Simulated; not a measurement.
## Al2Pt: one input, then a changed one

The cell is COD entry 9009032, as deposited and not checked against the literature; nothing was relaxed.

First run: DFT, PBE, all-electron PAW with datasets made for the crystal, scalar-relativistic.

Command: `dft run input.yaml --threads 1 --pin off --max-ram 4096MiB --backend cpu --events-out ev --progress --plain --runs-dir out` The run took 16 s on 1 thread of Arm Neoverse V2 (shared host), peak memory 0.5 GiB.

```yaml
crystal:
  lattice:
    - [0.0, 2.955, 2.955]
    - [2.955, 0.0, 2.955]
    - [2.955, 2.955, 0.0]
  atoms:
    - { symbol: Al, position: [0.25, 0.25, 0.25] }
    - { symbol: Al, position: [0.75, 0.75, 0.75] }
    - { symbol: Pt, position: [0.0, 0.0, 0.0] }
kpoints:
  mp_grid: { grid: [12, 12, 12] }
  band_path:
    path:
      - [0.0, 0.0, 0.0]
      - [0.5, 0.0, 0.5]
      - [0.625, 0.25, 0.625]
      - [0.375, 0.375, 0.75]
      - [0.0, 0.0, 0.0]
      - [0.5, 0.5, 0.5]
      - [0.5, 0.25, 0.75]
      - [0.5, 0.0, 0.5]
    npoints: 8
scf:
  occupations: { method: fermi_dirac, width: 0.08 }
hamiltonian:
  xc: pbe
  pseudopotentials: { kind: all_electron, datasets: crystal }
output:
  forces: true
  stress: true
  eigenvalues: true
  efg: { contact_densities: true }
```

Result: converged; pressure 2.48 GPa; no gap on the k mesh; 9 SCF iterations.

No spin–orbit coupling, which matters for the heavy atoms here.

The input is then changed:

```diff
@@ -9,5 +9,5 @@
     - { symbol: Pt, position: [0.0, 0.0, 0.0] }
 kpoints:
-  mp_grid: { grid: [12, 12, 12] }
+  mp_grid: { grid: [6, 6, 6] }
   band_path:
     path:
@@ -23,4 +23,5 @@
 scf:
   occupations: { method: fermi_dirac, width: 0.08 }
+  mixing: { preconditioner: none }
 hamiltonian:
   xc: pbe
```

(1) Predict the outcome of the changed run.

Results:

(1) It converged; pressure 2.41 GPa; no gap on the k mesh; 8 SCF iterations.
